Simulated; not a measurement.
The slice is one period of a (1 -1 0 0) plane through atoms; its size isn't given.

Calculation: r2SCAN (plane waves to 500 eV, PAW, scalar-relativistic). Inside the PAW spheres the values are not all-electron values, and peaks at nuclei hang on which shells count as valence.

```
|998866443322111111112233446688|
|666655443322110000112233445566|
|444444332211000000001122334444|
|443333222211000000001122223333|
|333322221100000000000011222233|
|332222111100000000000011112222|
|554422111111111111111111112244|
|887755221111111111111111225577|
|998866222222222222222222226688|
|888855222222222222222222225588|
|665533222222333333332222223355|
|222222222222333333332222222222|
|111111112222333333332222111111|
|000000111122222222222211110000|
|000000001111222222221111000000|
|000000000011111111111100000000|
|000000000000111111110000000000|
|111111110000000000000000111111|
|222222111111000000001111112222|
|333333222211110000111122223333|
|444444332222111111112222334444|
|666655443322111111112233445566|
|998866443322221111222233446688|
|999966443322221111222233446699|
```
Scale: ten equal steps from -1.68 (start of '0') to 1.66 (end of '9'), in the order '0123456789'. Values: log₁₀ of the valence density in e/Å³. The map has 15 points along u (two characters each, u = 0 at the left) and 24 along v (v = 0 in the bottom row). The scale is logarithmic, as a density can span decades between atoms and voids.

```
|xx898740047898x|
|789986200268998|
|999875100157899|
|999862000026899|
|777630000003677|
|000100000000100|
|320001222210002|
|xx300455554003x|
|xx401677776104x|
|xx303888888303x|
|440068888886004|
|000278888887200|
|000367888876300|
|001256777765210|
|000135677653100|
|000012455421000|
|000000233200000|
|322100000000122|
|666531000013566|
|888874100147888|
|899986200268999|
|789998300389998|
|xx899840048998x|
|xx799841148997x|
```
Scale: ten equal steps from 0.02 (start of '0') to 0.86 (end of '9'), in the order '0123456789'. Values: electron localisation function (ELF). The map has 15 points along u (one character each, u = 0 at the left) and 24 along v (v = 0 in the bottom row). Points within 0.5 Å of a nucleus are blanked (x), as the pseudised field means little there.

Q: Which relaxed crystal do these maps come from?
(A) CdSe (wurtzite)
(B) ZnS (wurtzite)
(C) MgSe (wurtzite)

A: C, MgSe (wurtzite). Atoms on the slice: Mg at (0.00, 0.62); Se at (0.00, 0.00)

All were relaxed with their symmetry unable to fall. This structure of MgSe comes from the Materials Project and wasn't matched to a measured cell, so whether it has been observed is unchecked; the measured ambient cells at hand have space group No. 225.
